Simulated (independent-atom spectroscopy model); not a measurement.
# Angle-resolved photoemission from 2.2 nm Bi₂Se₃ on Si

Model calculation of the angle-resolved photoelectron peak ratio of a uniform film on a substrate, with effective attenuation lengths from TPP-2M inelastic mean free paths (nominal band gaps) corrected for elastic scattering by the single-scattering albedo, Dirac-Hartree-Slater cross sections, magic-angle geometry in the dipole approximation. Angles are from the surface normal. Film Bi₂Se₃ (6.66 g/cm³) on Si (2.33 g/cm³), photon energy 9251.7 eV, peaks Bi 3p3/2 (film) and Si 1s (substrate).

Attenuation lengths: 8.44 nm for the film peak in the film, 10.1 nm for the substrate peak in the film and 12.1 nm in the substrate.

The ratio is R = R∞·[1 − exp(−d/(L_f cos θ))]/exp(−d/(L_s cos θ)), with L_f and L_s the first two lengths and R∞ = 1.195 the ratio of the bulk signals, which holds the third.

| emission angle (°) | film/substrate ratio |
| --- | --- |
| 0 | 0.341 |
| 10 | 0.347 |
| 20 | 0.365 |
| 30 | 0.400 |
| 40 | 0.458 |
| 45 | 0.502 |
| 50 | 0.559 |
| 55 | 0.638 |
